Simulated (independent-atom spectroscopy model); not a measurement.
**X-ray reflectivity of Hf / MgO**

Simulated: specular X-ray reflectivity by Parratt recursion with Névot-Croce roughness and Henke factors; no beam divergence or background; θ is the grazing angle of incidence, not 2θ. Photon energy 10000 eV; layers from the top.

```
layer  density (g/cm³)  thickness (nm)  roughness of its top (nm)
   Hf            12.76             9.1                       0.76
  MgO             3.58       substrate                       0.95
```

(θ (°), log₁₀ R): (0.100, -0.04), (0.150, -0.07), (0.200, -0.10), (0.250, -0.17), (0.300, -0.27), (0.350, -0.45), (0.400, -0.75), (0.450, -1.25), (0.500, -1.98), (0.550, -2.33), (0.600, -2.15), (0.650, -2.14), (0.700, -2.31), (0.750, -2.63), (0.800, -3.09), (0.850, -3.57), (0.900, -3.60), (0.950, -3.48), (1.000, -3.48), (1.050, -3.62), (1.100, -3.87), (1.150, -4.23), (1.200, -4.61), (1.250, -4.78), (1.300, -4.77), (1.350, -4.79), (1.400, -4.89), (1.450, -5.09), (1.500, -5.37), (1.550, -5.68), (1.600, -5.92), (1.650, -6.05), (1.700, -6.13), (1.750, -6.25), (1.800, -6.42), (1.850, -6.64), (1.900, -6.90), (1.950, -7.16), (2.000, -7.37), (2.050, -7.53)

The reflectivity stays below one half from 0.35° on. Away from its ends the grid shows 2 minima deeper than 0.02 in log₁₀ R, and log₁₀ R is -7.5 at 2.05°.
